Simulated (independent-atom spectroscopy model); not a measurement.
# Ion backscattering of YAgTe₂

Material: YAgTe₂, density 6.268 g/cm³ (from a DFT-relaxed cell). Simulated ion backscattering from a thin film (Rutherford cross sections with L'Ecuyer screening, mean atomic weights, no energy loss or resonances); ideal resolution, and atoms about as light as the ion give no peak.

Conditions: 2 MeV ⁷Li ions, scattering angle 170°.

```
energy (keV)  assignment  relative intensity  kinematic factor  cross section (b/sr)
        1461           Y                28.1            0.7306                  4.40
        1544          Ag                40.8            0.7722                  6.40
        1607          Te               100.0            0.8037                  7.84
```

Question: How do the shares of the listed intensity compare with the atomic fractions?

Answer: Te: 59.2 % of the intensity, 50.0 % of the atoms; Ag: 24.2 % of the intensity, 25.0 % of the atoms; Y: 16.6 % of the intensity, 25.0 % of the atoms. The Rutherford cross section grows roughly as Z².
